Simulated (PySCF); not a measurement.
**What different calculations give for C5H7BO (SMILES C=C=C1OCB1C)**

**Molecular properties.** Dipole moment: 2.13 D (CAM-B3LYP/def2-TZVP, PySCF) [1]. Dipole moment: 1.81 D (PBE/def2-TZVP, PySCF) [1]. Highest occupied level: -7.81 eV (CAM-B3LYP/def2-TZVP, PySCF) [1]. Highest occupied level: -5.34 eV (PBE/def2-TZVP, PySCF) [1]. Mean static polarisability: 81.7 bohr³ (CAM-B3LYP/def2-TZVP, PySCF) [1]. Mean static polarisability: 85.7 bohr³ (PBE/def2-TZVP, PySCF) [1]. Orbital gap: 7.31 eV (CAM-B3LYP/def2-TZVP, PySCF) [1]. Orbital gap: 2.86 eV (PBE/def2-TZVP, PySCF) [1].

[1] gas phase, geometry B3LYP-D3(BJ)/def2-SVP.

Each value carries the errors of the level beside it; levels differ from row to row.
